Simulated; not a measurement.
Crystals of one structure type (zinc blende) and one family of elements, relaxed and computed with an electronic-structure code at the PBEsol level (PAW).

| crystal | V (Å³/atom) | K_Hill (GPa) |
|---|---|---|
| BN | 5.86 | 385 |
| AlN | 10.49 | 200 |
| GaN | 11.38 | ? |
| AlP | 20.46 | 86.9 |
| AlAs | 22.84 | 72.3 |
| InP | 25.39 | 66.9 |
| AlSb | 29.18 | 53.9 |

### Question
Fit a straight line to ln K against ln V and predict the withheld value.

### Answer
Least squares on the 6 shown rows: ln K = -1.23 × ln V + (8.157), with a scatter of 3 %. For GaN this gives 175. The run itself gave 188, outside the scatter: the line misses something about this case.

All cells were relaxed under the symmetry of their starts (and spin orders); stability against distortions was not tested throughout. Scalar-relativistic: spin–orbit coupling is off unless named, which matters more the heavier the elements.

Potentials: the later of the program's two PAW sets.
